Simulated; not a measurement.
Here is the system:

BaTiO3:
```
BaTiO3
1.0
    3.97694     0.00000     0.00000
    0.00000     3.97694     0.00000
    0.00000     0.00000     3.97694
Ba Ti O
1 1 3
Direct
  0.50000   0.50000   0.50000
  0.00000   0.00000   0.00000
  0.50000   0.00000   0.00000
  0.00000   0.50000   0.00000
  0.00000   0.00000   0.50000
```

This is the HSE06-relaxed structure.

Q: All from the unnamed program at the HSE06 level (PAW), unless another level is named. Give the smallest direct gap on the standard path.

A: 3.32 eV.

Q: Give the band gap.

A: 3.26 eV (indirect).

Q: And the gap with spin–orbit coupling?

A: 3.23 eV (at the special points and the edges found without it).

Q: Give the conduction-band minimum.

A: at Γ.

Q: Next, the valence-band maximum?

A: at R.

Space group Pm-3m (cubic perovskite). This is a known high-temperature phase of the composition, computed here at zero pressure and temperature. The HSE06 relaxation kept the symmetry of its start; whether a distortion lowers the energy is not shown. No spin polarisation was allowed. The hybrid was solved on a coarse mesh, the path and, where they were found, the r²SCAN edge points; its band edges are the extreme levels among these. Spin–orbit coupling is left out wherever it is not named.

Potentials: the earlier of the program's two PAW sets. The files were generated under PBE; for other functionals the program regenerates the frozen cores, and for LDA and PBEsol the local potential too.
